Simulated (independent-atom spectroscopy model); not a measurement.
**Angle-resolved photoemission from 2.6 nm ZrO₂ on Al₂O₃**

Calculated: angle-resolved photoelectron peak ratio of a uniform film on a substrate, with effective attenuation lengths from TPP-2M inelastic mean free paths (nominal band gaps) corrected for elastic scattering by the single-scattering albedo, Dirac-Hartree-Slater cross sections, magic-angle geometry in the dipole approximation. Angles are from the surface normal. Film ZrO₂ (5.64 g/cm³) on Al₂O₃ (3.95 g/cm³), photon energy 5414.7 eV, peaks Zr 2p3/2 (film) and Al 1s (substrate).

Attenuation lengths: 4.43 nm for the film peak in the film, 5.24 nm for the substrate peak in the film and 6.94 nm in the substrate.

The ratio is R = R∞·[1 − exp(−d/(L_f cos θ))]/exp(−d/(L_s cos θ)), with L_f and L_s the first two lengths and R∞ = 1.315 the ratio of the bulk signals, which holds the third.

| emission angle (°) | film/substrate ratio |
| --- | --- |
| 0 | 0.958 |
| 10 | 0.977 |
| 20 | 1.04 |
| 30 | 1.15 |
| 40 | 1.34 |
| 45 | 1.50 |
| 50 | 1.70 |
| 55 | 2.00 |
